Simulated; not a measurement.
# Calculated with an electronic-structure code: RbPbCl$_{6}$, settings compared

The input file (plane waves):

```yaml
crystal:
  lattice:
    - [4.54776, 2.625647, 3.101428]
    - [-4.54776, 2.625647, 3.101428]
    - [0.0, -5.251306, 3.101428]
  atoms:
    - { symbol: Pb, position: [0.0, 0.0, 0.0] }
    - { symbol: Rb, position: [0.5, 0.5, 0.5] }
    - { symbol: Cl, position: [0.716, 0.789, 0.103] }
    - { symbol: Cl, position: [0.103, 0.716, 0.789] }
    - { symbol: Cl, position: [0.789, 0.103, 0.716] }
    - { symbol: Cl, position: [0.284, 0.211, 0.897] }
    - { symbol: Cl, position: [0.897, 0.284, 0.211] }
    - { symbol: Cl, position: [0.211, 0.897, 0.284] }
  symmetry: { tolerance: 0.0003 }
kpoints:
  mp_grid: { grid: [3, 3, 3], shift: [0, 0, 0] }
magnetization:
  spin_polarized: false
scf:
  occupations: { method: fermi_dirac }
hamiltonian:
  pseudopotentials: { kind: paw }
  xc: pbe
basis:
  ecutwfc: 420
output:
  forces: true
  stress: true
  eigenvalues: true
  write_density: true
  write_potential: true
  elf: true
  volumetric_format: npy
```

Launch command:

```bash
dft run input.yaml --threads 1 --pin off --max-ram 2560MiB --backend cpu --events-out ev --progress --plain --runs-dir out
```

Origin of the cell: a known structure type with other elements, at an estimated volume, so it need not be a known compound.

The smearing width isn't typed, so it takes its default of 0.1 eV.

Output of this run (shortened):

```
Warning: crystal.lattice misses the space group found at crystal.symmetry.tolerance 3.0e-4 in a digit that the deck types, which is why this is a warning: making the lattice exact moves one o […]
Pseudopotentials: kind: paw
Pseudopotential: Pb, paw, valence charge 14, recommended cutoff 420 eV (normal), Pb.paw
Pseudopotential: Rb, paw, valence charge 9, recommended cutoff 420 eV (normal), Rb.paw
Pseudopotential: Cl, paw, valence charge 7, recommended cutoff 420 eV (normal), Cl.paw
Functional definition: PBE
  exchange = pbe_x(kappa = kappa, mu = beta*pi^2/3)
  correlation = pbe_c(beta = beta)
Crystal: 8 atoms, lattice volume = 222.202 Å³
Basis set: ecut = 420 eV, 4373 PW (Γ), exchange–correlation on 90×90×90 points (8 copies of the dense FFT grid, shifted against one another)
Bands: 41, of which v1, the nominal top of the filled ones, is band 33 counted from 1 (32 counted from 0)
Symmetry: 6 space group operations
[… 8 lines left out …]
Initial density: superposition of atomic densities (neutral atoms: chi_scale 0, normalization atom), corrected by the library's trained network
Functional: x = pbe(κ = 0.804, μ = 0.219515), c = pbe(β = 0.066725)
SCF iter   1: F=—  HF=-21652.487804 eV  Δρ=3.72e-3  dr2=2.26e-2  defer=8
SCF iter   2: F=—  HF=-21652.476360 eV  Δρ=1.00e-3  dr2=1.29e-3  defer=10
SCF iter   3: F=—  HF=-21652.476094 eV  Δρ=2.02e-4  dr2=7.81e-5  defer=10
SCF iter   4: F=—  HF=-21652.476017 eV  Δρ=7.10e-5  dr2=1.09e-5  defer=10
SCF iter   5: F=—  HF=-21652.476014 eV  Δρ=1.03e-5  dr2=1.53e-7  defer=10
SCF iter   6: F=-21652.476014 eV  HF=-21652.476014 eV  Δρ=2.96e-6  dr2=2.02e-8
SCF 1 converged in 6 iterations: F = -21652.476014 eV  dr2 = 2.02e-8
SCF converged after 6 iterations
Free energy (F): -21652.476014 eV
Harris-Foulkes:  -21652.476014 eV  (|F-HF|=2.82e-9)
Internal energy: -21652.258477 eV  (E = F + TS)
E sigma→0 (E₀):  -21652.367246 eV
Entropy (-TS):   -0.217537 eV (-27.192 meV/atom)
Fermi energy:    2.484902 eV
--- Per-component energies (eV) ---
  E_band       = -336.905007
  E_kinetic    = 1478.906027
  E_local      = -4309.916341  (includes V_loc(G=0)·N_el)
  E_nonlocal   = 704.096478
  E_hartree    = 1586.137393
  E_xc         = -997.351084
  E_vxc        = -1006.627262  (∫ρ·V_xc dr)
  E_paw        = -16994.423851  (= ΣΔE_a)
  E_vpaw       = -375.644727  (= ΣTr[D̂ρ^β])
  E_aug_tail   = 0.000605  (compensation charges beyond the density's cutoff)
  E_ewald      = -3119.707705
  E_smearing   = -0.217537  (= −TS)
  Σ components = -21652.476014   (vs F -21652.476014, Δ=0.00e0)
--- Forces (eV/Å), atoms counted from 1 ---
  atom   1  Pb     0.000000     0.000000     0.000000
  atom   2  Rb     0.000000     0.000000    -0.000000
  atom   3  Cl    -0.804604    -4.514141    -3.426603
  atom   4  Cl     4.311665     1.560266    -3.426599
  atom   5  Cl    -3.507060     2.953881    -3.426598
  atom   6  Cl     0.804604     4.514141     3.426603
  atom   7  Cl    -4.311665    -1.560266     3.426599
  atom   8  Cl     3.507060    -2.953881     3.426598
  max |Σ_I F_I| component: 8.88e-16 eV/Å
--- Stress (GPa, compression-positive) ---
       19.899514       0.000000       0.000000
       -0.000000      19.899514       0.000001
       -0.000000       0.000001      18.040066
  P = ⅓ Tr σ = 19.2797 GPa (192.797 kbar)
```

The same input was run again with these changes:

1. `scf.convergence.dr2_threshold` default → 1.0e-08
2. `kpoints.mp_grid.shift` [0, 0, 0] → [0.5, 0.5, 0.5]
3. `kpoints.mp_grid.grid` [3, 3, 3] → [4, 4, 4]
4. `scf.occupations` { method: fermi_dirac } → { method: fixed }; `scf.max_iter` default → 60

```json
{"run": "base", "end": "converged", "SCF iterations": "6", "P (GPa)": "19.28", "max force component (eV/Å)": "4.514", "moment (μB)": "–", "ΔE(σ→0) (meV/atom)": "0"}
{"run": "1", "end": "converged", "SCF iterations": "7", "P (GPa)": "19.28", "max force component (eV/Å)": "4.514", "moment (μB)": "–", "ΔE(σ→0) (meV/atom)": "0.00"}
{"run": "2", "end": "converged", "SCF iterations": "6", "P (GPa)": "19.35", "max force component (eV/Å)": "4.509", "moment (μB)": "–", "ΔE(σ→0) (meV/atom)": "2.99"}
{"run": "3", "end": "converged", "SCF iterations": "6", "P (GPa)": "19.31", "max force component (eV/Å)": "4.511", "moment (μB)": "–", "ΔE(σ→0) (meV/atom)": "1.41"}
{"run": "4", "end": "input refused", "SCF iterations": "0", "P (GPa)": "–", "max force component (eV/Å)": "–", "moment (μB)": "–", "ΔE(σ→0) (meV/atom)": "–"}
```

Energies are compared only where functional, datasets, charge and starting cell are the same.

Caveats of the base run: no moments, though an odd count or open d shells may carry them; no spin-orbit coupling, though heavy elements are present; the k mesh is coarse if the cell is a metal.

The base run took 4.9 s on 1 thread of Arm Neoverse V2, with other jobs on the host, peak memory 0.43 GiB, from the program's own first density.
